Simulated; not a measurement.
Here is the system:

SrO:
Space group Fm-3m (No. 225); a = b = c = 5.123 Å, α = β = γ = 90.00°

```csv
atom,site,symmetry,x,y,z
Sr,4b,m-3m,0.5000,0.5000,0.5000
O,4a,m-3m,0.0000,0.0000,0.0000
```
(The calculation used a cell of 2 atoms; values per cell refer to that cell.)

This is the PBEsol-relaxed structure.

Q: All from the unnamed program at the PBEsol level (PAW), unless another level is named. Estimate the Born charges (a third of the trace).

A: Sr +2.46, O -2.46 e.

Q: Give the electronic dielectric constant ε∞ (DFPT).

A: 3.87.

The PBEsol relaxation kept the symmetry of its start. Spin–orbit coupling is left out wherever it is not named.

Potentials: the earlier of the program's two PAW sets. The files were generated under PBE; for other functionals the program regenerates the frozen cores, and for LDA and PBEsol the local potential too.
